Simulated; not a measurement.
ReTe$_{2}$:
```yaml
crystal:
  lattice:
    - [1.67937, 0.96959, 6.95391]
    - [-1.67937, 0.96959, 6.95391]
    - [0.00000, -1.93917, 6.95391]
  atoms:
    - { symbol: Re, position: [0.00000, 0.00000, 0.00000] }
    - { symbol: Te, position: [0.24375, 0.24375, 0.24375] }
    - { symbol: Te, position: [0.75625, 0.75625, 0.75625] }
```

Relaxed with LDA. Special points in fractions of this cell's reciprocal vectors: Γ (0.000, 0.000, 0.000); T (0.500, 0.500, 0.500); H2 (0.820, 0.180, 0.500); H0 (0.500, -0.180, 0.180); L (0.500, 0.000, 0.000); S0 (0.340, -0.340, 0.000); S2 (0.660, 0.000, 0.340); F (0.500, 0.000, 0.500).

Q: List the band energies nearest the Fermi level at these points for plane-wave PAW LDA.

A: In eV from the Fermi level; about four levels below and three above (degenerate sets whole), none deeper than 8.9 eV; points with the same levels are listed once.

```
k                           below                above
--  -----------------------------  -------------------
Γ         -2.86 -1.77 -1.48 -1.48  1.71 1.71 3.52 3.52
T   -3.10 -3.10 -1.63 -1.47 -1.47  1.45 1.45 3.82 3.82
H2        -3.76 -3.57 -0.99 -0.26       0.05 1.97 1.98
L         -3.63 -2.92 -2.88 -0.67       0.39 0.65 1.77
S0        -3.87 -3.55 -0.97 -0.24       0.02 1.74 2.15
F         -3.52 -3.13 -3.04 -1.11       0.29 0.39 1.96
```

Space group R-3m. The cell is a constructed one: a structure type filled with these elements; neither database checked (COD, Materials Project) lists it. Whether it is the stable phase at ambient conditions was not checked. Symmetry was held in the LDA relaxation; its stability against distortions is not shown here. The run is not spin-polarised. A crystal of weakly bound layers computed without a dispersion correction: the cell and the soft elastic constants depend strongly on that. With an odd number of electrons in the cell and no spin polarisation, the count alone makes it a metal. Scalar-relativistic: spin–orbit coupling is off unless named, which matters more the heavier the elements.

Potentials: the earlier of the program's two PAW sets. The files were generated under PBE; for other functionals the program regenerates the frozen cores, and for LDA and PBEsol the local potential too.
